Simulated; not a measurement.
Input:

Input:
```yaml
crystal:
  lattice:
    - [1.5765838873, 0.9102411318, 6.001688935]
    - [-1.5765838873, 0.9102411318, 6.001688935]
    - [0.0, -1.8204822635, 6.001688935]
  atoms:
    - { symbol: Mo, position: [0.0002430259, 0.0002430259, 0.0002430259] }
    - { symbol: S, position: [0.5800443232, 0.5800443232, 0.5800443232] }
    - { symbol: S, position: [0.7536926509, 0.7536926509, 0.7536926509] }
kpoints:
  mp_grid: { grid: [10, 10, 10] }
basis: { xc_grid: 2 }
hamiltonian:
  xc: pbe
  dispersion: d3bj
  pseudopotentials: { paw: { folder: ./paw }, kind: paw }
scf:
  occupations: { method: gaussian, width: 0.01 }
relax:
  f_tol: 0.01
  max_steps: 60
  cell: { stress_tol: 0.015 }
output: { eigenvalues: true }
```

Output (shortened):

```
basis.fft_grid_basis auto: the FFT boxes are laid along the combinations [[1, 0, -1], [0, 1, -1], [0, 0, 1]] of the cell's own vectors, 3.153, 3.153 and 6.272 …
Pseudopotential: Mo, paw, valence charge 14
Pseudopotential: S, paw, valence charge 6
Functional definition: PBE
Crystal: 3 atoms, lattice volume = 51.677 Å³
Basis set: ecut = 420 eV, 999 PW (Γ), FFT grids on a1−a3, a2−a3, a3, exchange–correlation on 48×48×90 points (8 copies of the dense FFT grid, shifted against one another)
Bands: 17, of which v1, the nominal top of the filled ones, is band 13 counted from 1 (12 counted from 0)
Symmetry: 6 space group operations
Space group: R3m (ITA 160), of the structure as read, at distance tolerance 3.7e-5 Å
k-points: 116 of 1000 (time reversal used)
SCF iter   1: F=—  HF=-6764.837125 eV  |F-HF|=—  |Δ(HF+E_count)|=         —  Δρ=6.13e-2  dr2=2.43e0  ethr=3.10e-3  ⟨swp⟩=6.4  Hψ=12087  notcnv=0
preconditioner: auto → none
SCF iter   2: F=—  HF=-6764.179015 eV  |F-HF|=—  |Δ(HF+E_count)|=   6.58e-1  Δρ=2.64e-2  dr2=6.42e-1  ethr=3.10e-3  ⟨swp⟩=3.0  Hψ=5096  notcnv=0
SCF iter   3: F=—  HF=-6764.098314 eV  |F-HF|=—  |Δ(HF+E_count)|=   8.07e-2  Δρ=1.40e-2  dr2=9.61e-2  ethr=2.47e-3  ⟨swp⟩=2.5  Hψ=2941  notcnv=0
SCF iter   4: F=—  HF=-6764.087514 eV  |F-HF|=—  |Δ(HF+E_count)|=   1.08e-2  Δρ=4.93e-3  dr2=1.61e-2  ethr=3.70e-4  ⟨swp⟩=2.2  Hψ=2961  notcnv=0
SCF iter   5: F=—  HF=-6764.085179 eV  |F-HF|=—  |Δ(HF+E_count)|=   2.33e-3  Δρ=7.50e-4  dr2=3.35e-4  ethr=6.19e-5  ⟨swp⟩=2.4  Hψ=3130  notcnv=0
SCF iter   6: F=—  HF=-6764.085164 eV  |F-HF|=—  |Δ(HF+E_count)|=   1.51e-5  Δρ=1.13e-4  dr2=1.05e-5  ethr=1.29e-6  ⟨swp⟩=2.4  Hψ=3367  notcnv=0
SCF iter   7: F=—  HF=-6764.085169 eV  |F-HF|=—  |Δ(HF+E_count)|=   5.08e-6  Δρ=1.84e-5  dr2=1.75e-7  ethr=4.05e-8  ⟨swp⟩=2.2  Hψ=2997  notcnv=0
SCF iter   8: F=-6764.085169 eV  HF=-6764.085169 eV  |F-HF|=3.27e-9  |Δ(HF+E_count)|=   1.85e-8  Δρ=2.78e-6  dr2=4.89e-9  ethr=3.85e-10  ⟨swp⟩=7.6  Hψ=10037  notcnv=0
SCF 1 converged in 8 iterations: F = -6764.085169 eV  dr2 = 4.89e-9
relax step   1: F+E_penalty+E_count = -6764.08516948 eV  Δ(F+E_penalty+E_count) = +0.000e0 eV  max|allowed force component| = 7.658e-3 eV/Å  Δτ_max = 0.0000 Å  P = +0.020 GPa  Ω = 51.677 Å³  (8 SCF iters, dr2 threshold 1.00e-7 eV, accepted)
Crystal: 3 atoms, lattice volume = 51.610 Å³
iter 1 solved again at ethr=6.49e-8 eV; its pass at ethr=3.10e-3 eV (dr2=1.69e-5 eV) is discarded
SCF iter   1: F=—  HF=-6764.085181 eV  |F-HF|=—  |Δ(HF+E_count)|=         —  Δρ=1.88e-4  dr2=1.48e-5  ethr=6.49e-8  ⟨swp⟩=3.2  Hψ=13100  notcnv=0
preconditioner: auto → none
SCF iter   2: F=—  HF=-6764.085183 eV  |F-HF|=—  |Δ(HF+E_count)|=   2.80e-6  Δρ=8.47e-5  dr2=4.37e-6  ethr=5.70e-8  ⟨swp⟩=2.0  Hψ=2781  notcnv=0
SCF iter   3: F=—  HF=-6764.085181 eV  |F-HF|=—  |Δ(HF+E_count)|=   1.95e-6  Δρ=4.02e-5  dr2=6.71e-7  ethr=1.68e-8  ⟨swp⟩=2.5  Hψ=2851  notcnv=0
SCF iter   4: F=—  HF=-6764.085182 eV  |F-HF|=—  |Δ(HF+E_count)|=   9.07e-7  Δρ=5.02e-6  dr2=2.39e-8  ethr=2.58e-9  ⟨swp⟩=2.5  Hψ=3008  notcnv=0
iter 5 did not close the SCF: its close was put off for the readings that it lacked (scf_convergence_deferred on its scf_iter line)
SCF iter   5: F=-6764.085182 eV  HF=-6764.085182 eV  |F-HF|=7.28e-12  |Δ(HF+E_count)|=   1.47e-9  Δρ=8.08e-7  dr2=2.09e-10  ethr=9.21e-11  ⟨swp⟩=2.0  Hψ=2685  notcnv=0
SCF iter   6: F=-6764.085182 eV  HF=-6764.085182 eV  |F-HF|=4.55e-12  |Δ(HF+E_count)|=  8.00e-11  Δρ=1.78e-7  dr2=4.91e-12  ethr=1.00e-12  ⟨swp⟩=2.4  Hψ=8048  notcnv=0
SCF 2 converged in 6 iterations: F = -6764.085182 eV  dr2 = 4.91e-12
relax step   2: F+E_penalty+E_count = -6764.08518237 eV  Δ(F+E_penalty+E_count) = -1.289e-5 eV  max|allowed force component| = 8.460e-3 eV/Å  Δτ_max = 0.0023 Å  P = +0.003 GPa  Ω = 51.610 Å³  energy of the carried Pulay correction = +1.327e-5 eV  (6 SCF …
Crystal: 3 atoms, lattice volume = 51.652 Å³
iter 1 solved again at ethr=2.02e-8 eV; its pass at ethr=3.10e-3 eV (dr2=5.26e-6 eV) is discarded
SCF iter   1: F=—  HF=-6764.085177 eV  |F-HF|=—  |Δ(HF+E_count)|=         —  Δρ=1.03e-4  dr2=4.99e-6  ethr=2.02e-8  ⟨swp⟩=3.3  Hψ=12875  notcnv=0
preconditioner: auto → none
SCF iter   2: F=—  HF=-6764.085182 eV  |F-HF|=—  |Δ(HF+E_count)|=   4.94e-6  Δρ=4.66e-5  dr2=1.33e-6  ethr=1.92e-8  ⟨swp⟩=2.0  Hψ=2784  notcnv=0
SCF iter   3: F=—  HF=-6764.085181 eV  |F-HF|=—  |Δ(HF+E_count)|=   6.28e-7  Δρ=2.34e-5  dr2=2.14e-7  ethr=5.12e-9  ⟨swp⟩=2.5  Hψ=2880  notcnv=0
SCF iter   4: F=—  HF=-6764.085181 eV  |F-HF|=—  |Δ(HF+E_count)|=   2.10e-9  Δρ=9.37e-6  dr2=3.82e-8  ethr=8.22e-10  ⟨swp⟩=2.0  Hψ=2670  notcnv=0
SCF iter   5: F=—  HF=-6764.085181 eV  |F-HF|=—  |Δ(HF+E_count)|=  8.07e-10  Δρ=1.90e-6  dr2=1.84e-9  ethr=1.47e-10  ⟨swp⟩=1.5  Hψ=2295  notcnv=0
SCF iter   6: F=—  HF=-6764.085181 eV  |F-HF|=—  |Δ(HF+E_count)|=  1.38e-10  Δρ=2.10e-7  dr2=1.78e-11  ethr=7.06e-12  ⟨swp⟩=2.3  Hψ=3202  notcnv=0
SCF iter   7: F=-6764.085181 eV  HF=-6764.085181 eV  |F-HF|=1.82e-12  |Δ(HF+E_count)|=  3.64e-12  Δρ=4.97e-8  dr2=1.08e-12  ethr=1.00e-12  ⟨swp⟩=7.0  Hψ=9482  notcnv=0
SCF 3 converged in 7 iterations: F = -6764.085181 eV  dr2 = 1.08e-12
relax step   3: F+E_penalty+E_count = -6764.08518113 eV  Δ(F+E_penalty+E_count) = -1.165e-5 eV  max|allowed force component| = 5.635e-4 eV/Å  Δτ_max = 0.0010 Å  P = +0.001 GPa  Ω = 51.652 Å³  energy of the carried Pulay correction = +5.034e-6 eV  (7 SCF iters, accepted)
Crystal: 3 atoms, lattice volume = 51.652 Å³
iter 1 solved again at ethr=1.19e-6 eV; its pass at ethr=3.10e-3 eV (dr2=3.10e-4 eV) is discarded
SCF iter   1: F=—  HF=-6764.085172 eV  |F-HF|=—  |Δ(HF+E_count)|=         —  Δρ=5.58e-6  dr2=2.24e-8  ethr=1.19e-6  ⟨swp⟩=3.1  Hψ=17631  notcnv=0
preconditioner: auto → none
SCF iter   2: F=—  HF=-6764.085176 eV  |F-HF|=—  |Δ(HF+E_count)|=   4.68e-6  Δρ=5.41e-6  dr2=3.21e-8  ethr=8.63e-11  ⟨swp⟩=4.1  Hψ=5124  notcnv=0
SCF iter   3: F=—  HF=-6764.085176 eV  |F-HF|=—  |Δ(HF+E_count)|=   8.17e-9  Δρ=2.76e-6  dr2=5.93e-9  ethr=8.63e-11  ⟨swp⟩=2.1  Hψ=2732  notcnv=0
SCF iter   4: F=—  HF=-6764.085176 eV  |F-HF|=—  |Δ(HF+E_count)|=   1.28e-9  Δρ=1.70e-6  dr2=1.99e-9  ethr=2.28e-11  ⟨swp⟩=1.6  Hψ=2316  notcnv=0
SCF iter   5: F=—  HF=-6764.085176 eV  |F-HF|=—  |Δ(HF+E_count)|=  6.20e-10  Δρ=2.19e-7  dr2=2.36e-11  ethr=7.66e-12  ⟨swp⟩=2.3  Hψ=3088  notcnv=0
SCF iter   6: F=—  HF=-6764.085176 eV  |F-HF|=—  |Δ(HF+E_count)|=  7.28e-12  Δρ=1.20e-7  dr2=9.11e-12  ethr=1.00e-12  ⟨swp⟩=1.5  Hψ=2224  notcnv=0
SCF iter   7: F=-6764.085176 eV  HF=-6764.085176 eV  |F-HF|=9.09e-13  |Δ(HF+E_count)|=  5.46e-12  Δρ=2.52e-8  dr2=5.01e-13  ethr=1.00e-12  ⟨swp⟩=5.8  Hψ=9741  notcnv=0
SCF 4 converged in 7 iterations: F = -6764.085176 eV  dr2 = 5.01e-13
relax step   4: F+E_penalty+E_count = -6764.08517620 eV  Δ(F+E_penalty+E_count) = +4.935e-6 eV  max|allowed force component| = 5.643e-4 eV/Å  Δτ_max = 0.0000 Å  P = +0.001 GPa  Ω = 51.652 Å³  stress off target by 8.20e-3 GPa  SCF on the basis re-selected at …
basis re-selected at this cell: Δ(F+E_penalty+E_count) = +4.935e-6 eV, ΔP =  0.000 GPa vs the last step
the relaxation is at rest under the 6 symmetry operations that the run kept from its start: a minimum is not shown …
SCF converged after 7 iterations
Free energy (F): -6764.085176 eV
Harris-Foulkes:  -6764.085176 eV  (|F-HF|=9.09e-13)
Internal energy: -6764.085176 eV  (E = F + TS)
E sigma→0 (E₀):  -6764.085176 eV
Fermi energy:    12.017818 eV
--- Per-component energies (eV) ---
  E_band       = -141.203393
  E_kinetic    = 635.405483
  E_local      = -1848.314934  (includes V_loc(G=0)·N_el)
  E_nonlocal   = 216.990448
  E_hartree    = 709.867394
  E_xc         = -354.941981
  E_vxc        = -386.426301  (∫ρ·V_xc dr)
  E_paw        = -4428.667282  (= ΣΔE_a)
  E_vpaw       = -178.592911  (= ΣTr[D̂ρ^β])
  E_aug_tail   = 0.000044  (compensation charges beyond the density's cutoff)
  E_ewald      = -1693.103932
  E_disp       = -1.320417  (pairwise vdW)
  E_smearing   =  0.000000  (= −TS)
  E_closure    = 0.000000  (closes the sum)
  Σ components = -6764.085176   (vs F -6764.085176, Δ=0.00e0)
  [band-id]    e_kinetic+e_local+e_nonlocal+2·e_hartree+e_vxc+e_vpaw+e_augmentation_tail = -141.203382   (vs E_band -141.203393, Δ=1.09e-5)
--- Forces (eV/Å), atoms counted from 1 ---
  atom   1  Mo     0.00000000     0.00000000     0.00022879
  atom   2  S      0.00000000     0.00000000    -0.00056428
  atom   3  S      0.00000000     0.00000000     0.00033550
  max |Σ_I F_I| component: 1.11e-9 eV/Å
--- Stress (GPa, compression-positive) ---
        0.004993       0.000000       0.000000
        0.000000       0.004993       0.000000
        0.000000       0.000000      -0.008203
  P = ⅓ Tr σ = 0.0006 GPa (0.006 kbar)
--- Band table (eV; the first three rows and the last of 116) ---
  k-point 0: bands = ["-49.9997", "-24.1579", "-23.9147", "-23.9147", "-3.5903", "-1.7919", "4.4506", "8.2320", "8.2320", "9.3241", "9.3241", "10.2674", "10.5299", "13.5659", "13.5659", "13.9837", "13.9837"]
  k-point 1: bands = ["-49.9957", "-24.1500", "-23.9549", "-23.9238", "-3.4333", "-1.7456", "4.6349", "7.9030", "8.3938", "8.8234", "9.0816", "10.2439", "10.6581", "13.4635", "13.5560", "13.7671", "13.8736"]
  k-point 2: bands = ["-49.9851", "-24.1292", "-24.0590", "-23.9476", "-2.9946", "-1.6160", "5.0734", "7.2061", "7.9243", "8.5583", "8.8335", "10.1052", "10.2968", "12.8258", "13.4948", "13.8906", "14.3023"]
  k-point 115: bands = ["-49.9997", "-24.1581", "-23.9147", "-23.9147", "-3.2183", "-2.3950", "5.7162", "7.8292", "8.2087", "8.2087", "9.3689", "9.3689", "11.6218", "13.6990", "13.6990", "13.7956", "13.7956"]
--- Relaxed structure (3 steps of the walk, 2 accepted, 1 SCFs on fresh bases) ---
  F+E_penalty+E_count = -6764.08517620 eV   max|allowed force component| = 5.643e-4 eV/Å   (the final SCF, on the basis selected at the relaxed cell)
  cell:  # Å, volume = 51.6519 Å³
    - [1.5765691880523922, 0.910232645134778, 5.998866412226856]
    - [-1.5765691880523922, 0.910232645134778, 5.998866412226856]
    - [0.0, -1.8204652902195788, 5.998866412234439]
  atoms:
    - { symbol: Mo, position: [0.00024357382438696434, 0.00024357382438696434, 0.00024357382438696434] }
    - { symbol: S, position: [0.5799871058405042, 0.5799871058405042, 0.5799871058405043] }
    - { symbol: S, position: [0.7537493203351089, 0.7537493203351089, 0.7537493203351088] }
```

Cost: very roughly 22 core-seconds on shared cores.

Symmetry was held in the PBE+D3(BJ) relaxation. The run is not spin-polarised. Spin–orbit coupling is left out wherever it is not named.

Potentials: the earlier of the program's two PAW sets.

The program is a plane-wave DFT code.
